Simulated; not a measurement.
MoN:
```xyz
2
Lattice="2.8713 0.0000 0.0000 -1.4356 2.4866 0.0000 0.0000 0.0000 2.8510" Properties=species:S:1:pos:R:3 pbc="T T T"
Mo     0.0000     0.0000     0.0000
N      1.4356     0.8289     1.4255
```

Relaxed with PBE. Special points in fractions of this cell's reciprocal vectors: Γ (0.000, 0.000, 0.000); M (0.500, 0.000, 0.000); K (0.333, 0.333, 0.000); A (0.000, 0.000, 0.500); L (0.500, 0.000, 0.500); H (0.333, 0.333, 0.500).

**Question.** List the band energies nearest the Fermi level at these points for PBE (plane waves, PAW).

**Answer.** In eV from the Fermi level; about four levels below and three above (degenerate sets whole), none deeper than 8.9 eV; … stands for higher levels left out; points with the same levels are listed once.

| k | below | above |
|---|---|---|
| Γ | -5.59 -5.58 -5.58 -3.70 | 0.88 0.88 1.73 1.73 |
| M | -8.83 -6.37 -4.95 -3.92 | 0.16 1.77 2.19 |
| K | -6.32 -1.53 -1.32 -0.20 | 0.28 4.79 … |
| A | -4.76 -4.76 -2.15 -2.15 | 0.31 1.37 1.37 |
| L | -8.15 -7.12 -6.72 -1.50 | 2.11 2.26 2.46 |
| H | -7.47 -4.72 -2.04 | 1.87 1.91 3.93 |

Space group P-6m2. A made-up cell: these elements were put on the sites of a structure type; the Crystallography Open Database copy checked does not list it. COD files the formula under space group No. 186, so this cell is another polymorph or a model. Its standing as an ambient phase is unchecked. The PBE relaxation kept the symmetry of its start; whether a distortion lowers the energy is not shown. No spin polarisation was allowed. The volume moved by 18 % from the start of the relaxation. With an odd number of electrons in the cell and no spin polarisation, the count alone makes it a metal. Spin–orbit coupling is left out wherever it is not named.

Potentials: the later of the program's two PAW sets.
